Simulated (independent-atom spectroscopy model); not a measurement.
## LaFe₂P₂: neutron scattering length density

Material: LaFe₂P₂, density 6.573 g/cm³ (from a DFT-relaxed cell). Computed from tabulated neutron scattering lengths and cross sections; absorption goes as the wavelength, and magnetic scattering is left out.

Wavelength 2.36 Å.

- Scattering length density: 4.74 × 10⁻⁶ Å⁻²
- Critical q: 0.0154 Å⁻¹
- Absorption coefficient: 0.240 cm⁻¹
- Incoherent coefficient: 0.0246 cm⁻¹
- N × coherent cross section (no crystal structure): 0.476 cm⁻¹
- 1/e length, absorption and incoherent: 37.8 mm
- X-ray scattering length density at Cu Kα (rₑNΣf₁, Henke): 48.5 × 10⁻⁶ Å⁻²
